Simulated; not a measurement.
**How far is this Be4Pd from the hull?**

These are results of an electronic-structure code, DFT PBE, scalar-relativistic, plane waves, PAW, not measurements. All cells share a 420 eV cutoff and Γ-centred k meshes spaced at most about 0.3 Å⁻¹ (about 0.25 or finer for metals, 2π included). No spin polarisation.

Formation energies are uncorrected and refer to the elements' standard structures at the same level.

Temperature and zero-point effects are left out.

The competitors are the elements and 6 reference phases of this chemical system (from databases or known types: Be12Pd, Be3Pd, Be5Pd, BePd, BePd2, BePd3), relaxed at the same level; other known phases may be missing.

The candidate was reached from: random cell.

```cif
data_structure
_symmetry_space_group_name_H-M 'Pm-3m'
_symmetry_Int_Tables_number 221
_cell_length_a 3.7396
_cell_length_b 3.7396
_cell_length_c 3.7396
_cell_angle_alpha 90.000
_cell_angle_beta 90.000
_cell_angle_gamma 90.000
_cell_volume 52.30
loop_
_atom_site_label
_atom_site_type_symbol
_atom_site_symmetry_multiplicity
_atom_site_Wyckoff_symbol
_atom_site_fract_x
_atom_site_fract_y
_atom_site_fract_z
_atom_site_occupancy
Be1 Be 3 c 0.00000 0.50000 0.50000 1
Be2 Be 1 b 0.50000 0.50000 0.50000 1
Pd1 Pd 1 a 0.00000 0.00000 0.00000 1
```

Problem. Is it stable, and against what?

Solution. Not stable. Its formation energy is 0.385 eV/atom. The lowest competing mixture at this composition is this:

```
phase      space group             source  share of atoms  ΔE_f (eV/atom)
 BePd  Pm-3m (No. 221)                COD          0.1000          -0.577
Be5Pd  F-43m (No. 216)  Materials Project          0.9000          -0.310
```

The mixture lies at -0.337 eV/atom, and the candidate lies 0.72 eV/atom above it. The candidate matches no cell in the subsets of the Crystallography Open Database and the Materials Project at hand. The margin is far too high for a likely synthesis.
